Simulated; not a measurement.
AlB₂ in space group P6/mmm (No. 191; Al on 1a, B on 2d) at seven volumes, DFT-PBEsol with PAW potentials, shape and atoms relaxed at each. One row is withheld.

```csv
V (Å³/atom),P (GPa)
7.705,20.84
7.960,12.92
8.214,5.94
8.468,0.00
8.722,-5.11
8.976,-9.47
9.230,?
```

### Question
Fit the shown pressures and predict the withheld one.

### Answer
P = (3/2)B₀(x^(7/2) − x^(5/2))[1 + (3/4)(B′ − 4)(x − 1)] with x = (V₀/V)^(2/3). Least squares on the six rows gives V₀ = 8.469 Å³/atom, B₀ = 183 GPa, B′ = 3.93. At V = 9.230, x = 0.9442 and P = -13.30 GPa. The run itself gave -13.28 GPa.

The cell was relaxed with PBEsol under the symmetry of its start; of distortions, only those at the zone centre were tested.

Potentials: the later of the program's two PAW sets.
